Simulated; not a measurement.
# What relativity does to LaSb

```yaml
crystal:
  lattice:
    - [0.00000, 3.27541, 3.27541]
    - [3.27541, 0.00000, 3.27541]
    - [3.27541, 3.27541, 0.00000]
  atoms:
    - { symbol: La, position: [0.00000, 0.00000, 0.00000] }
    - { symbol: Sb, position: [0.50000, 0.50000, 0.50000] }
```

The cell comes from a relaxation on PAW files under the same functional, begun from a database entry that needn't be the ground state.

All-electron LAPW under PBE, with a Γ-centred 11×11×11 k mesh, Fermi–Dirac smearing of 0.05 eV, no spin polarisation. The basis error target is 0.5 meV/atom. The same cell is solved at each level of relativity (Schrödinger's equation, the scalar-relativistic one, Dirac's), and each level may then relax the cell.

The elements are taken as La dhcp, Sb A7, each relaxed on PAW files under the same functional and computed by the same method as the compound; zero-point and thermal terms are left out. Formation energies keep the scalar-relativistic cells of compound and elements, so at the other levels neither side is at rest.

```
                   level  P at the cell (GPa)  gap (eV)  ΔE(formation) at the fixed cells (eV/atom)  relaxed V (Å³/atom)
     scalar-relativistic                -0.02      0.00                                      -1.276                35.14
        non-relativistic                 1.86      0.06                                           ?                    ?
with spin–orbit coupling                -0.09      0.00                                      -1.281                35.08
```

Question: Fill in "ΔE(formation) at the fixed cells (eV/atom)" for the row "non-relativistic".

Answer: -1.248.

Question: Fill in "relaxed V (Å³/atom)" for the row "non-relativistic".

Answer: 36.52.

Question: Does scalar relativity shrink or swell this crystal?

Answer: It shrinks it by 3.8 % in volume against the non-relativistic cell.

Question: How do the Löwdin populations move when relativity is switched off?

Answer: La 5d 2.04 → 1.89, La 4f 0.17 → 0.36 electrons an atom. 

Timing: 6 timed runs behind this (inputs of 2 atoms) took 20 s to 6.7 min of wall time each (median 39 s), on one thread of Arm Neoverse V2. Launch command: `dft run input.yaml --threads 1 --pin off --max-ram 2048MiB --backend cpu --events-out ev --progress --plain --runs-dir out`. The hosts were shared, so the times are rough. The program was a development build.
